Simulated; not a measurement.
A plane-wave DFT run (scalar-relativistic PAW potentials unless the input names others): input and command.

```yaml
crystal:
  lattice:
    - [2.5242456748, 1.4573739198, 4.4383588902]
    - [-2.5242456748, 1.4573739198, 4.4383588902]
    - [0.0, -2.9147478397, 4.4383588902]
  atoms:
    - { symbol: Ti, position: [0.1751316299, 0.1275926755, 0.1513621527] }
    - { symbol: Ti, position: [0.6046036842, 0.4019297857, 0.0103267719] }
    - { symbol: Ti, position: [-0.0116582637, 0.5986388286, 0.3939853025] }
    - { symbol: Ti, position: [0.8543334299, 0.8690421161, 0.8225379959] }
    - { symbol: Ti, position: [0.3904176477, 1.0013314918, 0.6104247513] }
    - { symbol: Si, position: [0.4781362291, 0.5024970642, 0.5193667067] }
basis:
  ecutwfc: 420
kpoints:
  mp_grid: { grid: [12, 12, 12] }
hamiltonian:
  xc: pbe
scf:
  occupations: { method: gaussian, width: 0.15 }
  max_iter: 100
output:
  forces: true
  eigenvalues: true
  stress: true
total_charge: 6
```

```bash
dft run input.yaml --threads 2 --pin off --max-ram 5120MiB --backend cpu --events-out ev --progress --plain --runs-dir out
```

Abridged log:
```
Basis set: ecut = 420 eV, 1911 PW (Γ), exchange–correlation on 72×72×72 points (8 copies of the dense FFT grid, shifted against one another)
Bands: 35, of which v1, the nominal top of the filled ones, is band 29 counted from 1 (28 counted from 0)
Symmetry: 1 space group operations
k-points: 868 of 1728 (time reversal used)
SCF iter   1: F=—  HF=-13243.969415 eV  |F-HF|=—  |Δ(HF+E_count)|=         —  Δρ=3.50e-1  dr2=1.51e2  ethr=1.77e-3  ⟨swp⟩=4.0  Hψ=104071  notcnv=0
SCF iter   2: F=—  HF=-13214.578181 eV  |F-HF|=—  |Δ(HF+E_count)|=    2.94e1  Δρ=8.18e-2  dr2=1.20e1  ethr=1.77e-3  ⟨swp⟩=7.9  Hψ=108463  notcnv=0  defer=96
SCF iter   3: F=—  HF=-13213.124584 eV  |F-HF|=—  |Δ(HF+E_count)|=    1.45e0  Δρ=2.51e-2  dr2=1.45e0  ethr=1.77e-3  ⟨swp⟩=6.7  Hψ=86879  notcnv=0  defer=116
SCF iter   4: F=—  HF=-13213.226629 eV  |F-HF|=—  |Δ(HF+E_count)|=   1.02e-1  Δρ=8.58e-3  dr2=8.77e-2  ethr=1.77e-3  ⟨swp⟩=6.5  Hψ=61584  notcnv=0  defer=158
SCF iter   5: F=—  HF=-13213.223922 eV  |F-HF|=—  |Δ(HF+E_count)|=   2.71e-3  Δρ=2.94e-3  dr2=7.34e-3  ethr=1.51e-4  ⟨swp⟩=2.3  Hψ=40460  notcnv=0  defer=29
SCF iter   6: F=—  HF=-13213.224128 eV  |F-HF|=—  |Δ(HF+E_count)|=   2.07e-4  Δρ=5.31e-4  dr2=3.18e-4  ethr=1.27e-5  ⟨swp⟩=2.0  Hψ=39379  notcnv=0  defer=1
SCF iter   7: F=—  HF=-13213.224133 eV  |F-HF|=—  |Δ(HF+E_count)|=   5.05e-6  Δρ=2.80e-4  dr2=1.45e-4  ethr=5.48e-7  ⟨swp⟩=2.7  Hψ=59254  notcnv=0  defer=1
SCF iter   8: F=—  HF=-13213.224124 eV  |F-HF|=—  |Δ(HF+E_count)|=   9.44e-6  Δρ=8.78e-5  dr2=1.19e-5  ethr=2.50e-7  ⟨swp⟩=2.0  Hψ=34076  notcnv=0
SCF iter   9: F=—  HF=-13213.224117 eV  |F-HF|=—  |Δ(HF+E_count)|=   7.10e-6  Δρ=1.66e-5  dr2=3.66e-7  ethr=2.06e-8  ⟨swp⟩=2.1  Hψ=36818  notcnv=0
SCF iter  10: F=-13213.224117 eV  HF=-13213.224117 eV  |F-HF|=1.14e-8  |Δ(HF+E_count)|=   2.44e-8  Δρ=4.24e-6  dr2=2.17e-8  ethr=1.72e-10  ⟨swp⟩=12.7  Hψ=163647  notcnv=0
SCF 1 converged in 10 iterations: F = -13213.224117 eV  dr2 = 2.17e-8
SCF converged after 10 iterations
Free energy (F): -13213.224117 eV
Harris-Foulkes:  -13213.224117 eV  (|F-HF|=1.14e-8)
Internal energy: -13213.126428 eV  (E = F + TS)
E sigma→0 (E₀):  -13213.175273 eV
Entropy (-TS):   -0.097689 eV (-16.281 meV/atom)
Fermi energy:    12.565190 eV
--- Forces (eV/Å), atoms counted from 1 ---
  atom   1  Ti    -0.34145836    -0.05187400     0.18591849
  atom   2  Ti     0.64470438     0.10104173     0.01607784
  atom   3  Ti    -0.21129780     0.59535291    -0.00375910
  atom   4  Ti    -0.01456150    -0.39052808    -0.18623008
  atom   5  Ti    -0.19101993    -0.34903941    -0.01316190
  atom   6  Si     0.11364123     0.09505302     0.00115665
--- Stress (GPa, compression-positive) ---
       70.105577       1.116847       0.136871
        1.116847      71.763043      -0.119078
        0.136872      -0.119079      72.931590
  P = ⅓ Tr σ = 71.6001 GPa (716.001 kbar)
```

Question: What is wrong with this input?

Answer: The fault is a net charge on a solid that should be neutral, 6 electrons a cell too few, offset by a uniform background, so that energy and pressure hang on that convention (total_charge: not typed → 6, the first being the value of the sound run). Setting it back cures it. The run converged all the same, with a total energy on another zero, pressure 71.60 GPa (with the neutralising background of the charged cell), largest force 0.653 eV/Å, no gap on the mesh, so convergence alone doesn't show that an input is right. A reference run from the same start on usual settings converged with pressure 0.38 GPa, largest force 0.334 eV/Å, no gap on the mesh.

The run took 110 s on 2 threads of Intel(R) Xeon(R) 6975P-C (Granite Rapids), on a shared host, peak memory 2.2 GiB.